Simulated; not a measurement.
Input file for the program:

Input:
```yaml
crystal:
  lattice:
    - [0.0, 4.93, 4.93]
    - [4.93, 0.0, 4.93]
    - [4.93, 4.93, 0.0]
  atoms:
    - { symbol: Cl, position: [0.0, 0.0, 0.0] }
    - { symbol: P, position: [0.5, 0.5, 0.5] }
    - { symbol: S, position: [0.75, 0.75, 0.75] }
    - { symbol: S, position: [0.86, 0.38, 0.38] }
    - { symbol: S, position: [0.38, 0.38, 0.86] }
    - { symbol: S, position: [0.38, 0.38, 0.38] }
    - { symbol: S, position: [0.38, 0.86, 0.38] }
    - { symbol: Li, position: [0.523, 0.977, 0.977] }
    - { symbol: Li, position: [0.977, 0.977, 0.523] }
    - { symbol: Li, position: [0.523, 0.523, 0.977] }
    - { symbol: Li, position: [0.977, 0.523, 0.523] }
    - { symbol: Li, position: [0.977, 0.523, 0.977] }
    - { symbol: Li, position: [0.523, 0.977, 0.523] }
kpoints:
  mp_grid: { grid: [4, 4, 4] }
hamiltonian:
  xc: r2scan
  pseudopotentials: { kind: paw }
scf:
  occupations: { method: gaussian, width: 0.05 }
relax:
  f_tol: 0.02
  max_steps: 150
  cell: {}
output: { eigenvalues: true }
```

Output (shortened):

```
Pseudopotential: Cl, paw, valence charge 7
Pseudopotential: P, paw, valence charge 5
Pseudopotential: S, paw, valence charge 6
Pseudopotential: Li, paw, valence charge 3
Functional definition: r2SCAN
Crystal: 13 atoms, lattice volume = 239.646 Å³
Basis set: ecut = 500 eV, 6081 PW (Γ), exchange–correlation on 216×216×216 points (64 copies of the dense FFT grid, shifted against one another)
Bands: 43, of which v1, the nominal top of the filled ones, is band 30 counted from 1 (29 counted from 0)
Symmetry: 24 space group operations
Space group: F-43m (ITA 216), of the structure as read, at distance tolerance 6.2e-5 Å
k-points: 8 of 64 (time reversal used)
SCF 1 converged in 7 iterations: F = -7618.373683 eV  dr2 = 1.37e-8
relax step   1: F+E_penalty+E_count = -7618.37368291 eV  Δ(F+E_penalty+E_count) = +0.000e0 eV  max|allowed force component| = 2.617e-1 eV/Å  Δτ_max = 0.0000 Å  P = +3.380 GPa  Ω = 239.646 Å³  (7 SCF iters, dr2 threshold 1.00e-7 eV, accepted)
Crystal: 13 atoms, lattice volume = 253.032 Å³
Basis set: ecut = 500 eV, 6375 PW (Γ), exchange–correlation on 216×216×216 points (64 copies of the dense FFT grid, shifted against one another)
SCF 2 converged in 6 iterations: F = -7618.623618 eV  dr2 = 3.52e-7
relax step   2: F+E_penalty+E_count = -7618.62361766 eV  Δ(F+E_penalty+E_count) = -2.499e-1 eV  max|allowed force component| = 6.191e-2 eV/Å  Δτ_max = 0.0430 Å  P = +1.571 GPa  Ω = 253.032 Å³  energy of the carried Pulay correction = -1.135e-3 eV  (6 SCF …
Crystal: 13 atoms, lattice volume = 264.179 Å³
Basis set: ecut = 500 eV, 6735 PW (Γ), exchange–correlation on 216×216×216 points (64 copies of the dense FFT grid, shifted against one another)
SCF 3 converged in 6 iterations: F = -7618.689999 eV  dr2 = 1.90e-7
relax step   3: F+E_penalty+E_count = -7618.68999857 eV  Δ(F+E_penalty+E_count) = -6.638e-2 eV  max|allowed force component| = 1.077e-2 eV/Å  Δτ_max = 0.0264 Å  P = +0.236 GPa  Ω = 264.179 Å³  energy of the carried Pulay correction = -2.006e-3 eV  (6 SCF …
Crystal: 13 atoms, lattice volume = 266.142 Å³
SCF 4 converged in 6 iterations: F = -7618.691531 eV  dr2 = 4.87e-9
relax step   4: F+E_penalty+E_count = -7618.69153078 eV  Δ(F+E_penalty+E_count) = -1.532e-3 eV  max|allowed force component| = 2.119e-3 eV/Å  Δτ_max = 0.0040 Å  P = +0.021 GPa  Ω = 266.142 Å³  energy of the carried Pulay correction = -2.153e-3 eV  (6 SCF …
Crystal: 13 atoms, lattice volume = 266.142 Å³
SCF 5 converged in 6 iterations: F = -7618.693818 eV  dr2 = 2.47e-11
relax step   5: F+E_penalty+E_count = -7618.69381789 eV  Δ(F+E_penalty+E_count) = -2.287e-3 eV  max|allowed force component| = 2.107e-3 eV/Å  Δτ_max = 0.0000 Å  P = +0.021 GPa  Ω = 266.142 Å³  stress off target by 2.11e-2 GPa  SCF on the basis re-selected at …
SCF converged after 6 iterations
Free energy (F): -7618.693818 eV
Harris-Foulkes:  -7618.693818 eV  (|F-HF|=4.55e-12)
Internal energy: -7618.693818 eV  (E = F + TS)
E sigma→0 (E₀):  -7618.693818 eV
Fermi energy:    2.484150 eV
--- Per-component energies (eV) ---
  E_band       = -697.492325
  E_kinetic    = 904.034767
  E_local      = -2046.064730  (includes V_loc(G=0)·N_el)
  E_nonlocal   = 1.353734
  E_hartree    = 648.831712
  E_xc         = -688.297015
  E_vxc        = -769.670221  (∫ρ·V_xc dr)
  E_paw        = -4420.832527  (= ΣΔE_a)
  E_vpaw       = -124.305625  (= ΣTr[D̂ρ^β])
  E_aug_tail   = -0.000558  (compensation charges beyond the density's cutoff)
  E_vtau       = 39.496783  (kinetic-family band-sum trace: ∫τ·v_τ [+ j·A + Jᵃ·Aᵃ] dr)
  E_ewald      = -2016.943118
  E_core_change = -0.776083  (= ΣΔE_core)
  E_smearing   =  0.000000  (= −TS)
  E_closure    = 0.000000  (closes the sum)
  Σ components = -7618.693818   (vs F -7618.693818, Δ=0.00e0)
--- Forces (eV/Å), atoms counted from 1 ---
  atom   1  Cl     0.00000000     0.00000000     0.00000000
  atom   2  P      0.00000000     0.00000000     0.00000000
  atom   3  S      0.00000000     0.00000000     0.00000000
  atom   4  S      0.00043032    -0.00043032    -0.00043032
  atom   5  S     -0.00043032    -0.00043032     0.00043032
  atom   6  S      0.00043032     0.00043032     0.00043032
  atom   7  S     -0.00043032     0.00043032    -0.00043032
  atom   8  Li     0.00210705     0.00000000     0.00000000
  atom   9  Li     0.00000000     0.00000000     0.00210705
  atom  10  Li     0.00000000     0.00000000    -0.00210705
  atom  11  Li    -0.00210705     0.00000000     0.00000000
  atom  12  Li     0.00000000     0.00210705     0.00000000
  atom  13  Li     0.00000000    -0.00210705     0.00000000
  max |Σ_I F_I| component: 1.50e-16 eV/Å
--- Stress (GPa, compression-positive) ---
        0.021104       0.000000       0.000000
        0.000000       0.021104       0.000000
        0.000000       0.000000       0.021104
  P = ⅓ Tr σ = 0.0211 GPa (0.211 kbar)
--- Band table (eV; the first three rows and the last of 8) ---
  k-point 0: bands = ["-44.2751", "-44.2714", "-44.2714", "-44.2714", "-44.2696", "-44.2696", "-14.2860", "-11.1731", "-11.1236", "-11.1236", "-11.1236", "-9.5442", "-6.9283", "-3.4019", "-3.4019", "-3.4019", "-0.8309", "-0.8309", "-0.4205", "-0.4205", …
  k-point 1: bands = ["-44.2749", "-44.2716", "-44.2713", "-44.2713", "-44.2697", "-44.2697", "-14.2774", "-11.2169", "-11.1283", "-11.1241", "-11.1241", "-9.5465", "-6.7669", "-3.5025", "-3.3594", "-3.3594", "-0.8837", "-0.8837", "-0.6547", "-0.4516", …
  k-point 2: bands = ["-44.2747", "-44.2718", "-44.2712", "-44.2712", "-44.2698", "-44.2698", "-14.2688", "-11.2623", "-11.1301", "-11.1246", "-11.1246", "-9.5487", "-6.5923", "-3.6275", "-3.3148", "-3.3148", "-0.9234", "-0.9234", "-0.8059", "-0.4894", …
  k-point 7: bands = ["-44.2746", "-44.2715", "-44.2714", "-44.2714", "-44.2700", "-44.2698", "-14.2631", "-11.2495", "-11.1918", "-11.1272", "-11.1064", "-9.5500", "-6.4572", "-3.8233", "-3.2340", "-3.2189", "-1.0493", "-0.8443", "-0.7929", "-0.6544", …
--- Relaxed structure (4 steps of the walk, 4 accepted, 1 SCFs on fresh bases) ---
  F+E_penalty+E_count = -7618.69381789 eV   max|allowed force component| = 2.107e-3 eV/Å   (the final SCF, on the basis selected at the relaxed cell)
  cell:  # Å, volume = 266.1424 Å³
    - [0.0, 5.105379538255011, 5.105379538255011]
    - [5.105379538255011, 0.0, 5.105379538255011]
    - [5.105379538255011, 5.105379538255011, 0.0]
  atoms:
    - { symbol: Cl, position: [0.0, 1.2180146109994747e-19, -1.8270219164992055e-19] }
    - { symbol: P, position: [0.49999999999999994, 0.49999999999999994, 0.49999999999999994] }
    - { symbol: S, position: [0.7499999999999999, 0.7499999999999999, 0.7499999999999999] }
    - { symbol: S, position: [0.8471062200967764, 0.38429792663440787, 0.38429792663440787] }
    - { symbol: S, position: [0.38429792663440787, 0.38429792663440787, 0.8471062200967764] }
    - { symbol: S, position: [0.38429792663440787, 0.38429792663440787, 0.38429792663440787] }
    - { symbol: S, position: [0.38429792663440787, 0.8471062200967764, 0.38429792663440787] }
    - { symbol: Li, position: [0.5232766786688297, 0.9767233213311701, 0.97672332133117] }
    - { symbol: Li, position: [0.9767233213311701, 0.9767233213311701, 0.5232766786688297] }
    - { symbol: Li, position: [0.5232766786688298, 0.5232766786688298, 0.97672332133117] }
    - { symbol: Li, position: [0.97672332133117, 0.5232766786688298, 0.5232766786688298] }
    - { symbol: Li, position: [0.9767233213311701, 0.5232766786688297, 0.97672332133117] }
    - { symbol: Li, position: [0.5232766786688298, 0.97672332133117, 0.5232766786688298] }
```

Cost: very roughly 2.5 core-minutes on shared cores.

The start of the workflow was typed in or built on a structure type; the Crystallography Open Database copy checked does not list it. Its standing as an ambient phase is unchecked. The cell is an idealised, ordered model of the argyrodite Li₆PS₅Cl: each Li sits on a fully occupied, symmetric site between three S atoms, while in the real material Li is disordered over split sites beside such positions. Symmetry held Li there in the r²SCAN relaxation, so the relaxed volume belongs to this model and not to the disordered material. Its stability against distortions is not shown here.

Potentials: the later of the program's two PAW sets.

The program is a plane-wave DFT code.
